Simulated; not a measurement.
C2H6 on a (110) slab of CdTe (F-43m (No. 216)), 3 planes, outer planes CdTe (top) and CdTe (bottom), 1 a cell of 60.1 Å², relaxed and still whole (its atoms last):

```
CELL_PARAMETERS angstrom
9.21587 0.00000 0.00000
0.00000 6.51660 0.00000
0.00000 0.00000 24.47703
ATOMIC_POSITIONS crystal
Cd 0.25000 0.50000 0.32684
Cd 0.75000 0.50000 0.32684
Te 0.50000 0.25000 0.32684
Te 0.00000 0.25000 0.32684
Cd 0.50137 0.05561 0.43047
Cd 0.00006 0.05564 0.43044
Te 0.75059 0.80017 0.41224
Te 0.25068 0.80225 0.41183
Cd 0.75083 0.48053 0.48859
Cd 0.25086 0.48081 0.48720
Te 0.00191 0.28490 0.52687
Te 0.49977 0.28496 0.52683
C 0.75545 0.97114 0.63899
C 0.74358 0.82405 0.59060
H 0.73208 0.89298 0.67776
H 0.67843 0.09899 0.63479
H 0.86486 0.03716 0.64182
H 0.82054 0.69567 0.59475
H 0.76786 0.90340 0.55197
H 0.63373 0.75936 0.58720
```

Method: DFT PBE+D3(BJ), scalar-relativistic, plane waves, PAW. Plane waves to 420 eV, a k mesh through Γ of 2×3×1 on the computed 20-atom cell and Gaussian smearing (0.05 eV); no spin polarisation. A dipole correction removes the field between periodic images along c.

It binds with 0.30 eV a molecule against the clean slab and the free molecule (no zero-point or thermal terms); its shortest contact is H–Cd 3.02 Å. Take first-order desorption with no barrier to adsorption, no reaction on the face and an assumed prefactor of 10^13 s⁻¹.

Question: How long does a molecule stay at 473 K?

Answer: τ = ν⁻¹·exp(E/k_BT) with k_BT = 0.0408 eV: E/k_BT = 7.4, so τ ≈ 2×10^-10 s. At about one hit a site a second (10⁻⁶ mbar) the coverage is near τ × 1 s⁻¹, so a layer needs more than atmospheric pressure.

Question: Where does its peak lie in a desorption experiment heated at 1 K/s?

Answer: The peak obeys E/(k_B·T_p²) = (ν/β)·exp(−E/k_BT_p). Solving gives T_p ≈ 112 K (E/k_BT_p = 31.2). An error of 0.1 eV in E moves it by about 37 K, and larger molecules have larger prefactors, which lowers it.

Question: Is this physisorption or chemisorption?

Answer: The tightest contact, C–Cd 3.35 Å, is 1.52 times the sum of covalent radii, and deformation and lateral interaction add up to 0.00 eV; under 0.01 e cross the plane between them. This is physisorption.

The clean reference is an ideal cut relaxed in this small cell. 

Wall-clock times, where recorded: PBE+D3(BJ) cell relaxation (2 atoms), 6.5 s on 4 threads of Arm Neoverse V2; PBE+D3(BJ) single point (3 runs, 8 to 20 atoms), 3.6 to 38 s each on 4 threads of Arm Neoverse V1; PBE+D3(BJ) relaxation (5 runs, 8 to 20 atoms), 14 s to 11 min each on 4 threads of Arm Neoverse V1. Launch command of the longest: `dft run input.yaml --threads 4 --pin off --max-ram 10240MiB --backend cpu --events-out ev --progress --plain --runs-dir out`. Each time covers all that its run computed. The hosts were shared, and the program was a development build.
